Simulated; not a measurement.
MgS:
```
CELL_PARAMETERS angstrom
      0.00000     2.84874     2.84874
      2.84874     0.00000     2.84874
      2.84874     2.84874     0.00000
ATOMIC_POSITIONS crystal
  S  0.75000 0.75000 0.75000
  Mg 0.00000 0.00000 0.00000
```

Relaxed with PBE. Special points in fractions of this cell's reciprocal vectors: Γ (0.000, 0.000, 0.000); X (0.500, 0.000, 0.500); U (0.625, 0.250, 0.625); K (0.375, 0.375, 0.750); L (0.500, 0.500, 0.500); W (0.500, 0.250, 0.750).

Task: List the band energies nearest the valence-band maximum at these points for PBE in a plane-wave PAW code.

Result: In eV from the valence-band maximum; about four levels below and three above (degenerate sets whole), none deeper than 8.9 eV; points with the same levels are listed once.

```
k              below                above
-  -----------------  -------------------
Γ     0.00 0.00 0.00  3.37 7.89 7.89 7.89
X  -2.75 -1.00 -1.00      3.90 5.62 10.98
U  -2.43 -1.82 -0.79       4.83 6.91 9.45
L  -3.06 -0.32 -0.32       5.05 7.60 7.60
W  -2.25 -1.78 -1.28       5.52 7.79 8.15
```

Space group F-43m (zinc blende). The cell is a constructed one: a structure type filled with these elements; the Crystallography Open Database copy checked does not list it. COD files the formula under space group No. 225, so this cell is another polymorph or a model. Its standing as an ambient phase is unchecked. The cell was relaxed with PBE under the symmetry of its start; phonons on a q-mesh show no instability.

Potentials: the later of the program's two PAW sets.
